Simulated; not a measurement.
In DFT-PBEsol with PAW potentials, CdSiN2 in the trigonal phase (R-3m; Cd on 3a, Si on 3b, N on 6c) relaxes to a = 2.894 Å, c = 16.397 Å. Si has 6 nearest neighbours from 1.94 Å (octahedral). Its formation energy from the elements is -0.26 eV/atom, with no fitted shifts.

It is gapped at this level: 1.26 eV (indirect). Electrons at the band edge weigh 0.14, 0.31, 0.31 mₑ (principal values). The hole mass is 0.32, 0.95, 1.6 mₑ (principal values).

The bulk modulus is 217 GPa. The relaxed-ion elastic constants in GPa are C11 = 445, C12 = 128, C13 = 100, C14 = -12.5, C33 = 417, C44 = 40.5. The elastic constants imply a Debye temperature near 562 K. Perturbation theory gives ε∞ = 7.71 (xx = yy), 11.5 (zz). Letting the ions move raises it to ε0 = 65.7 (xx = yy), 25.6 (zz). Born charges are Cd +2.54, Si +3.96, N -3.25 e. Without the LO–TO term the highest mode at Γ lies at 673 cm⁻¹.

The start of the workflow was typed in or built on a structure type; neither database checked (COD, Materials Project) lists it. Its standing as an ambient phase is unchecked. The cell was relaxed with PBEsol under the symmetry of its start; of distortions, only those at the zone centre were tested. The references are the lowest solids computed at this level, not always the standard phases (solids in place of the gases). Scalar-relativistic: spin–orbit coupling is off unless named, which matters more the heavier the elements.

Potentials: the earlier of the program's two PAW sets. The files were generated under PBE; for other functionals the program regenerates the frozen cores, and for LDA and PBEsol the local potential too.
